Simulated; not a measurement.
An input:

Input:
```yaml
crystal:
  lattice:
    - [-2.038978318, 2.8548407515, 4.3745448418]
    - [2.038978318, -2.8548407515, 4.3745448418]
    - [2.038978318, 2.8548407515, -4.3745448418]
  atoms:
    - { symbol: Y, position: [0.7105374416, 0.2105374416, 0.5] }
    - { symbol: Y, position: [0.2894625584, 0.7894625584, 0.5] }
    - { symbol: Al, position: [0.0, 0.0, 0.0] }
    - { symbol: Si, position: [0.289579118, 0.5, 0.789579118] }
    - { symbol: Si, position: [0.710420882, 0.5, 0.210420882] }
kpoints:
  mp_grid: { grid: [12, 12, 12] }
hamiltonian:
  xc: r2scan
  pseudopotentials: { kind: paw }
scf:
  occupations: { method: gaussian, width: 0.05 }
relax:
  f_tol: 0.01
  max_steps: 60
  cell: { stress_tol: 0.008 }
output: { eigenvalues: true }
```

**Question.** How many symmetry operations and irreducible k-points will the run report?

**Answer.** 8 operations, 280 of 1728 k-points.

**Question.** With a cutoff of 500 eV, how many plane waves at Γ?

**Answer.** 2587.

It took roughly 5 core-minutes on shared server cores.

Space group Immm. The workflow started from a Materials Project entry (that database holds measured and hypothetical structures alike); the Crystallography Open Database files this formula in space group No. 71, but the cells were not matched. Whether it is the stable phase at ambient conditions was not checked. The cell was relaxed with r²SCAN under the symmetry of its start; its stability against distortions is not shown here. No spin polarisation was allowed.

Potentials: the later of the program's two PAW sets.

The program is a plane-wave DFT code.
